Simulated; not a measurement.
The start is a generated cell, AlFe placed in the AFLOW prototype AB_hP12_194_af_bf (as in MoC). Cell shape, volume and atoms are optimised at zero target pressure with PBEsol (plane waves to 420 eV, PAW, scalar-relativistic). The first steps use a coarse 9×9×2 k-mesh.

Starting cell:
```
CELL_PARAMETERS angstrom
      3.20385     0.00000     0.00000
     -1.60193     2.77462     0.00000
      0.00000     0.00000    15.55092
ATOMIC_POSITIONS crystal
  Fe 0.00000 0.00000 0.25000
  Fe 0.00000 0.00000 0.75000
  Fe 0.33333 0.66667 0.58300
  Fe 0.66667 0.33333 0.08300
  Fe 0.66667 0.33333 0.41700
  Fe 0.33333 0.66667 0.91700
  Al 0.00000 0.00000 0.00000
  Al 0.00000 0.00000 0.50000
  Al 0.33333 0.66667 0.16600
  Al 0.66667 0.33333 0.66600
  Al 0.66667 0.33333 0.83400
  Al 0.33333 0.66667 0.33400
```
Spin-polarised start, with parallel moments on Fe.

Task: Which atoms feel the largest initial force, and how large is it?

Result: About 0.2 eV/Å, on Fe3, Fe4, Fe5, Fe6 (atoms numbered as listed).

Task: By how much does the energy per atom fall from start to end?

Result: 0.81 eV/atom.

Task: How does the volume per atom move from start to end?

Result: +8.1 %, from 11.52 to 12.46 Å³/atom.

Task: What band gap does the relaxed structure have at this level?

Result: Zero (metallic).

Task: What magnetic moments remain?

Result: Net 0.96 μB/atom, ferromagnetic.

Task: Write out the relaxed structure.

Result: 
```cif
data_Al6Fe6
_chemical_formula_sum 'Fe6 Al6'
_space_group_name_H-M_alt 'P63/mmc'
_space_group_IT_number 194
_space_group_name_Hall '-P 6c 2c'
_cell_length_a 4.15206
_cell_length_b 4.15206
_cell_length_c 10.01152
_cell_angle_alpha 90.000
_cell_angle_beta 90.000
_cell_angle_gamma 120.000
loop_
_atom_site_label
_atom_site_type_symbol
_atom_site_symmetry_multiplicity
_atom_site_Wyckoff_symbol
_atom_site_fract_x
_atom_site_fract_y
_atom_site_fract_z
_atom_site_occupancy
Fe1 Fe 2 b 0.00000 0.00000 0.25000 1
Fe2 Fe 4 f 0.66667 0.33333 0.13474 1
Al1 Al 2 a 0.00000 0.00000 0.00000 1
Al2 Al 4 f 0.33333 0.66667 0.12155 1
```

The space group stays P6₃/mmc (No. 194) (the run could not lower it), with 12 atoms in the primitive magnetic cell. Final values are on a 10×10×4 k-mesh of the relaxed cell. Spin state reached: ferromagnetic (net 0.96 μB/atom), from parallel starting moments; other spin orders were not run from this start.

The run could not lose the symmetry of its start, so the end can be a saddle point.

The relaxed structure here is a generated cell of AlFe: the first start was made by placing the elements on the sites of a structure type, and the end was not matched to a known phase here, so it may be hypothetical. Known forms of AlFe include space group No. 221.
